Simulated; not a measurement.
TiPbO$_{3}$ (cubic perovskite)

```xyz
5
Lattice="3.9192 0.0000 0.0000 0.0000 3.9192 0.0000 0.0000 0.0000 3.9192" Properties=species:S:1:pos:R:3 pbc="T T T"
Pb     0.0000     0.0000     0.0000
Ti     1.9596     1.9596     1.9596
O      0.0000     1.9596     1.9596
O      1.9596     1.9596     0.0000
O      1.9596     0.0000     1.9596
```

The slice is a {210} plane (indices of the conventional cell) through the point (0.000, 0.500, 0.500) (fractional), spanned by u = [100] and v = [021] in vectors of this cell: u (3.92 Å) and v (8.76 Å, at 90° to u). It covers one period; positions are fractions (u, v).

These are PBEsol (plane waves to 420 eV, PAW, scalar-relativistic) values and carry that method's errors. k mesh 9×9×9. These are valence fields of a PAW run, semicore shells included where kept as valence: close to a nucleus they are smooth pseudo fields. Spin-orbit coupling is left out, though Pb is heavy. This is a high-temperature form of TiPbO3. TiPbO3 is run without spin polarisation. TiPbO3 was relaxed with its symmetry unable to fall.

Task: Around which element is the density of the highest valence band (whole band, smooth part) largest on this plane?

Result: O. Mean over a disc round each atom, of radius 0.45 times the shortest bond: O 0.130, Ti 0.005 e/Å³.

Task: Around which element is the density of the lowest conduction band (whole band as if filled, smooth part) largest on this plane?

Result: Ti. Mean over a disc round each atom, of radius 0.45 times the shortest bond: Ti 0.136, O 0.019 e/Å³.

Task: Sketch the density of the highest valence band (whole band, smooth part) on this plane as a map.

Result: 
```
v \ u   0.00   0.22   0.44   0.67   0.89
-----  -----  -----  -----  -----  -----
0.90   0.059  0.007  0.006  0.004  0.030
0.80   0.011  0.006  0.044  0.019  0.008
0.70   0.033  0.011  0.008  0.005  0.025
0.60   0.011  0.006  0.044  0.019  0.008
0.50   0.001  0.021  0.183  0.164  0.002
0.40   0.011  0.006  0.044  0.019  0.008
0.30   0.033  0.011  0.008  0.005  0.025
0.20   0.011  0.006  0.044  0.019  0.008
0.10   0.059  0.007  0.006  0.004  0.030
0.00   0.007  0.009  0.003  0.003  0.038
```

Values: density of the highest valence band (whole band, smooth part) in e/Å³.
